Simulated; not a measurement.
# Property card for two-dimensional Al

Al:
```xyz
1
Lattice="2.6586 0.0000 0.0000 -1.3293 2.3024 0.0000 0.0000 0.0000 26.0000" Properties=species:S:1:pos:R:3 pbc="T T F"
Al     0.0000     0.0000    13.0000
```
The layer is periodic in x and y and isolated along z.

Method: r²SCAN+D4 in a plane-wave PAW code. Lattice and atoms are relaxed at this level; other levels are named.

**Structure**

| Item | Value |
|---|---|
| In-plane lattice | a = 2.659 Å |
| Distance between the outermost nuclei | 0.00 Å |

**Electronic structure**

| Property | Result |
|---|---|
| Electronic character | metallic |
| Work function | 4.43 eV |

Space group P6/mmm (flat triangular-type). The layer was typed in or built on a layer type; whether it exists free-standing was not checked. It is flat by the symmetry kept. The r²SCAN+D4 relaxation kept the symmetry of its start; its stability against distortions is not shown here. The pairwise dispersion correction was not fitted to metals.

Potentials: the later of the program's two PAW sets.
